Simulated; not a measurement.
Sr3InN3: field gradients at two levels of theory

Cell: a computed structure from the Materials Project (it need not be an observed phase).

Space group P6_3/m (No. 176); a = 7.8489, c = 5.4810 Å, γ = 120.00°.

| site | Wyckoff | site symmetry | x | y | z |
| --- | --- | --- | --- | --- | --- |
| Sr | 6h | m.. | 0.9305 | 0.6513 | 0.2500 |
| In | 2c | -6.. | 0.6667 | 0.3333 | 0.7500 |
| N | 6h | m.. | 0.9231 | 0.6197 | 0.7500 |

One atom of each set is listed.

First run. All values are calculated (DFT, PBE, plane waves and PAW, scalar-relativistic, 420 eV cutoff, Γ-centred 4×4×5 k-points, Fermi–Dirac smearing 0.02 eV), not measured.

```csv
site,V_zz (10²¹ V/m²),η
Sr,9.24,0.07
In,28.8,0.00
N,4.66,0.25
```

Second run. The same atoms and settings, except that the functional is r2SCAN and the cutoff is 500 eV.

(1) Given the first result, estimate the second.

Answers

(1) 

```tsv
site	V_zz	η	change of V_zz
Sr	9.60	0.05	+0.36
In	29.4	0.00	+0.68
N	4.87	0.28	+0.21
```

The largest change of V_zz is on In, from 28.8 to 29.4. In per cent, |V_zz| changes by +4 on Sr, +2 on In, +5 on N (all sites that start above 0.5).

Without spin–orbit coupling (the program notes it for In and Sr) the gradients can shift by some per cent, and by up to a factor of two, as the program warns.
For the first run: With a gap of 0.3 eV on this mesh, the gradients can still move by some per cent as the k-mesh gets denser.

Of two timed runs behind this (inputs of 14 atoms), the shorter took 30 s of wall time and the longer 55 s, on one thread of Intel Xeon Platinum 8488C (Sapphire Rapids). Launch command: `dft run input.yaml --threads 1 --pin off --max-ram 2560MiB --backend cpu --events-out ev --progress --plain --runs-dir out`. The hosts were shared, and the program was a development build.
